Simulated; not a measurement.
Monolayer Fe$_{2}$OS$_{2}$ (V2Se2O-type, P4/mmm in the vacuum cell, 5 atoms) under equal strain ε along x and y, atoms relaxed, the unnamed program at the PBE level (PAW). Strained cells keep size and symmetry, so buckling is not allowed; words on stability below refer to the unstrained layer.

```
ε (%)  tension xx (N/m)
-----  ----------------
-4                -8.86
-2                -3.70
0                 -0.01
2                     ?
4                  4.62
```

Q: Fit the shown tensions and predict the withheld one.

A: A parabola gives σ = 0.08 + 167.7ε + (-1366)ε² N/m, whose slope estimates C11 + C12. At ε = 0.02 that is 2.89 N/m. The run itself gave 3.43 N/m. The points don't follow one smooth magnetic state: the moment on each Fe is 1.93 μB at ε = 0 and 1.98 μB at 2 %, but 2.36 μB at 4 %, where the tension flattens. A parabola through that last point is therefore only a rough guide, as is its slope.

The layer was typed in or built on a layer type; whether it exists free-standing was not checked. The PBE relaxation kept the symmetry of its start; its stability against distortions is not shown here. The final state is ferromagnetic, chosen from 5 collinear starts compared on coarse meshes (ties went to the first, and starts can fall back to one state), not a proven ground state. No Hubbard U is applied.

Potentials: the later of the program's two PAW sets.
